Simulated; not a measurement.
# Alloying ZrSi₂ with Pb

The calculation used DFT PBE, scalar-relativistic, plane waves, PAW. Settings: 420 eV cutoff, 8×8×4 k-mesh, Gaussian smearing of 0.10 eV, no spin polarisation.

The relaxed crystal:

```xyz
12
Lattice="-3.6991 0.0001 3.6842 -3.6991 0.0001 -3.6842 -1.8493 -7.3939 0.0000" Properties=species:S:1:pos:R:3 pbc="T T T"
Zr   -5.5487   -5.8367   -0.9211
Zr   -5.5487   -5.8367    2.7632
Zr   -3.6987   -1.5570    0.9211
Zr   -3.6987   -1.5570   -2.7632
Si   -5.5485   -0.7848   -0.9211
Si   -1.8495   -0.7849   -0.9211
Si   -3.6989   -6.6088    0.9211
Si   -7.3979   -6.6087    0.9211
Si   -7.3981   -3.6985   -0.9211
Si   -3.6991   -3.6986   -0.9211
Si   -1.8493   -3.6952    0.9211
Si   -5.5483   -3.6950    0.9211
```

Pb takes some of the 4 Zr sites (atoms counted from 1 in the order above); cell and atoms are relaxed within the symmetry of each ordered start. The mixing energy is per mixed site over the two end members in this structure and cell, which needn't be the stable phases, so a gain doesn't show that the mixture is stable. These are small ordered cells, not random alloys.

Spin–orbit coupling is left out, which can shift energies with elements as heavy as these.

**Question.** Give the relaxed cell with Pb on sites 1.

**Answer.**
```xyz
12
Lattice="-3.7345 0.0025 3.7043 -3.7345 0.0025 -3.7043 -1.8616 -7.9833 0.0000" Properties=species:S:1:pos:R:3 pbc="T T T"
Pb   -5.5797   -6.0160   -0.9261
Zr   -5.6005   -6.2734    2.7782
Zr   -3.7338   -1.7482    0.9760
Zr   -3.7338   -1.7482   -2.8282
Si   -5.5622   -0.9386   -0.9261
Si   -1.8983   -0.9133   -0.9261
Si   -3.7209   -7.3944    0.9377
Si   -7.4554   -7.3919    0.9145
Si   -7.5635   -3.9056   -0.9261
Si   -3.6482   -3.8557   -0.9261
Si   -1.8761   -3.8432    0.8277
Si   -5.6106   -3.8407    1.0245
```
Mixing energy 430.4 meV/site, space group Cm (8).

Cost: 3 runs of about 30 core-minutes in all, on Arm Neoverse V1 (shared hosts).